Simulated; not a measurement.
Input:

MgTe (zinc blende)

```cif
data_MgTe
_chemical_formula_sum 'Mg1 Te1'
_space_group_name_H-M_alt 'P 1'
_space_group_IT_number 1
_cell_length_a 4.60237
_cell_length_b 4.60237
_cell_length_c 4.60237
_cell_angle_alpha 60.000
_cell_angle_beta 60.000
_cell_angle_gamma 60.000
loop_
_space_group_symop_operation_xyz
  'x, y, z'
loop_
_atom_site_label
_atom_site_type_symbol
_atom_site_fract_x
_atom_site_fract_y
_atom_site_fract_z
_atom_site_occupancy
Mg1 Mg 0.00000 0.00000 0.00000 1
Te1 Te 0.25000 0.25000 0.25000 1
```

E(V) scan at fixed shape, V₀ the volume above. Symmetry pins the atoms to their sites.

These are PBE (plane waves to 420 eV, PAW, scalar-relativistic) values and carry that method's errors. k mesh 9×9×9 (Γ-centred), Fermi-Dirac smearing 0.05 eV. Energies are smeared free energies. Compression counts positive. MgTe was relaxed with its symmetry unable to fall. Spin-orbit coupling is left out, though Te is heavy. This structure of MgTe comes from the Materials Project and wasn't matched to a measured cell, so whether it has been observed is unchecked; the measured ambient cells at hand have space group No. 186. The zero of ΔE is the relaxed starting cell.

The scan covers V/V₀ from 0.900 to 1.100 in 13 points.

Problem. What bulk modulus B₀ follows from a third-order Birch-Murnaghan fit?

Solution. 33.9 GPa.

Problem. What is the fitted pressure derivative B₀′?

Solution. 4.2.

(A scan under strain: stresses follow from slopes of the energy per volume, elastic moduli from its curvatures.)
